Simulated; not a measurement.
The start is a randomly generated symmetric cell of P (space group No. 123). The cell and all atomic positions are relaxed at zero pressure with PBE (plane waves to 420 eV, PAW, scalar-relativistic). The first steps use a coarse 8×8×14 k-mesh.

Initial structure:
```
CELL_PARAMETERS angstrom
      3.01990     0.00000     0.00000
      0.00000     3.01990     0.00000
      0.00000     0.00000     1.64661
ATOMIC_POSITIONS crystal
  P  0.50000 0.50000 0.00000
```

- Initial pressure: +123 GPa (positive: the cell is compressed)
- Outcome: The space group goes from P4/mmm (No. 123) to Pm-3m (No. 221); the end is AFLOW prototype A_cP1_221_a (A_h), with 1 atom in the primitive cell
- Energy released: 4.34 eV/atom
- Volume change: -2.1 %, from 15.02 to 14.70 Å³/atom
- Optimiser moves: 23

Final structure:

```cif
data_P
_chemical_formula_sum 'P1'
_space_group_name_H-M_alt 'Pm-3m'
_space_group_IT_number 221
_space_group_name_Hall '-P 4 2 3'
_cell_length_a 2.44946
_cell_length_b 2.44946
_cell_length_c 2.44946
_cell_angle_alpha 90.000
_cell_angle_beta 90.000
_cell_angle_gamma 90.000
loop_
_atom_site_label
_atom_site_type_symbol
_atom_site_symmetry_multiplicity
_atom_site_Wyckoff_symbol
_atom_site_fract_x
_atom_site_fract_y
_atom_site_fract_z
_atom_site_occupancy
P1 P 1 b 0.50000 0.50000 0.50000 1
```

Final values are on a 19×19×19 k-mesh of the relaxed cell. No spin polarisation in the result. The relaxed primitive cell holds an odd number of electrons. A magnetic state may lie lower.

The run could not lose the symmetry of its start, so the end can be a saddle point.

The relaxed structure here is a generated cell of P: the first start was made by a random draw of sites in a space group, and the end was not matched to a known phase here, so it may be hypothetical. Known forms of P include space group No. 64.
